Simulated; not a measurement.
Polymorphs of Sn, each relaxed with the unnamed program at the r²SCAN level (PAW):

A: diamond (Fd-3m)
a = b = c = 6.5681 Å, α = β = γ = 90.00°

| atom | site | symmetry | x | y | z |
|---|---|---|---|---|---|
| Sn | 8a | -43m | 0.0000 | 0.0000 | 0.0000 |

B: Im-3m
a = b = c = 8.103 Å, α = β = γ = 90.00°

```csv
atom,site,symmetry,x,y,z
Sn,12d,-4m.2,0.0000,0.2500,0.5000
```

C: I4/mmm
a = b = 8.025 Å, c = 4.657 Å, α = β = γ = 90.00°

```json
[
 {"atom": "Sn", "site": "8h", "symmetry": "m.2m", "x": "0.1787", "y": "0.1787", "z": "0.0000"}
]
```

Order them by energy per atom at 0 K (lowest first) at the level r²SCAN.

A (+0 meV/atom), C (+82 meV/atom), B (+183 meV/atom)

A is grey tin (α-Sn). B and C are hypothetical: Sn put on the sites of other structure types. White tin (β-Sn), the usual ambient phase, is not among the three. All cells were relaxed under the symmetry of their starts (and spin orders); stability against distortions was not tested throughout. Spin–orbit coupling is left out wherever it is not named.

Energies hold the estimated change up to a 700 eV cutoff; steps of a few meV lie near the error of the meshes.

Potentials: the earlier of the program's two PAW sets.
